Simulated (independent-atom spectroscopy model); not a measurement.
# X-ray fluorescence of V₂OF₅

Material: V₂OF₅, density 3.566 g/cm³ (from a DFT-relaxed cell). Simulated primary fluorescence of a thick homogeneous sample (Sherman equation, xraylib cascade cross sections); no secondary enhancement or detector response. Only a fixed set of main lines is modelled (Kα, Kβ; from Sc Lℓ, Lη, Lα, Lβ1-4,6,15, Lγ1-3; from Gd Mα and Mβ, which are rough), and Siegbahn partners within 80 eV are merged at their weighted mean. Lines under 1 keV or 0.3 % are left out.

Conditions: 20.216 keV photons, incidence 30°, take-off 60° from the surface.

```tsv
energy (keV)	assignment	relative intensity	depth (μm)
4.950	V Kα1,2	100.0	26
5.427	V Kβ1,3	16.3	32
```

The depth is the 1/e sampling depth of each line in this geometry.

No peak is listed for O, F: its lines are not excited, lie outside the range or fall under the cut.
